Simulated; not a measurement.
ZnGeP2:
```yaml
crystal:
  lattice:
    - [-2.72338, 2.72338, 5.36529]
    - [2.72338, -2.72338, 5.36529]
    - [2.72338, 2.72338, -5.36529]
  atoms:
    - { symbol: Ge, position: [0.50000, 0.50000, 0.00000] }
    - { symbol: Ge, position: [0.25000, 0.75000, 0.50000] }
    - { symbol: Zn, position: [0.00000, 0.00000, 0.00000] }
    - { symbol: Zn, position: [0.75000, 0.25000, 0.50000] }
    - { symbol: P, position: [0.37500, 0.37919, 0.50419] }
    - { symbol: P, position: [0.62081, 0.12500, 0.99581] }
    - { symbol: P, position: [0.87500, 0.87081, 0.49581] }
    - { symbol: P, position: [0.12919, 0.62500, 0.00419] }
```

Relaxed with r²SCAN. Special points in fractions of this cell's reciprocal vectors: Γ (0.000, 0.000, 0.000); X (0.000, 0.000, 0.500); P (0.250, 0.250, 0.250); N (0.000, 0.500, 0.000); M (0.500, 0.500, -0.500); S (0.314, 0.686, -0.314); S0 (-0.314, 0.314, 0.314); R (-0.129, 0.129, 0.500); G (0.500, 0.500, -0.129).

**Question.** List the band energies nearest the valence-band maximum at these points for plane-wave PAW r²SCAN with spin–orbit coupling.

**Answer.** In eV from the valence-band maximum; about four levels below and three above (degenerate sets whole), none deeper than 8.9 eV; points with the same levels are listed once.

```json
[
 {"k": "Γ", "below": "-0.07 -0.07 0.00 0.00", "above": "1.62 1.62 1.85 1.85"},
 {"k": "X", "below": "-0.80 -0.80 -0.79 -0.79", "above": "1.54 1.54 1.55 1.55"},
 {"k": "P", "below": "-1.16 -1.16 -1.16 -1.15", "above": "2.15 2.15 2.15"},
 {"k": "N", "below": "-1.71 -1.71 -1.01 -1.01", "above": "2.68 2.68 2.79 2.79"},
 {"k": "M", "below": "-1.43 -1.43 -1.43 -1.43", "above": "1.48 1.48 1.48 1.48"},
 {"k": "S", "below": "-1.23 -1.21 -0.90 -0.89", "above": "1.65 1.65 2.78 2.78"},
 {"k": "R", "below": "-1.14 -1.14 -1.12 -1.12", "above": "1.91 1.91 1.92 1.92"}
]
```

Space group I-42d (chalcopyrite). The cell was relaxed with r²SCAN under the symmetry of its start; of distortions, only those at the zone centre were tested.

Potentials: the later of the program's two PAW sets.
